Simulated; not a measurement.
GaAs (wurtzite), relaxed with r²SCAN (plane waves, PAW): a = 3.993 Å, b = 3.993 Å, c = 6.584 Å, α = 90.00°, β = 90.00°, γ = 120.00°.

| Quantity | Value |
|---|---|
| gap (eV) | 0.98 |
| B₀ by P(V) fit (GPa) | 72.1 |
| K_Hill (GPa) | 72.2 |
| G_Hill (GPa) | 47.2 |
| highest Γ mode, no LO–TO term (cm⁻¹) | 266 |
| electron conductivity mass (mₑ) | 0.055 |
| Θ_D (K) | 348 |

Task: The same phase is relaxed and computed with LDA in the same code. What are the cell and these values now?

Result: a = 3.9480 Å, b = 3.9480 Å, c = 6.5103 Å, α = 90.00°, β = 90.00°, γ = 120.00°.

* **gap (eV)**: 0.50
* **B₀ by P(V) fit (GPa)**: 73.8
* **K_Hill (GPa)**: 74.3
* **G_Hill (GPa)**: 45.3
* **highest Γ mode, no LO–TO term (cm⁻¹)**: 270
* **electron conductivity mass (mₑ)**: 0.033
* **Θ_D (K)**: 340

Not the usual ambient phase: GaAs, wurtzite. All cells were relaxed under the symmetry of their starts (and spin orders); stability against distortions was not tested throughout. Spin–orbit coupling is left out wherever it is not named.

Potentials: the earlier of the program's two PAW sets. The files were generated under PBE; for other functionals the program regenerates the frozen cores, and for LDA and PBEsol the local potential too.

The program is a plane-wave DFT code.
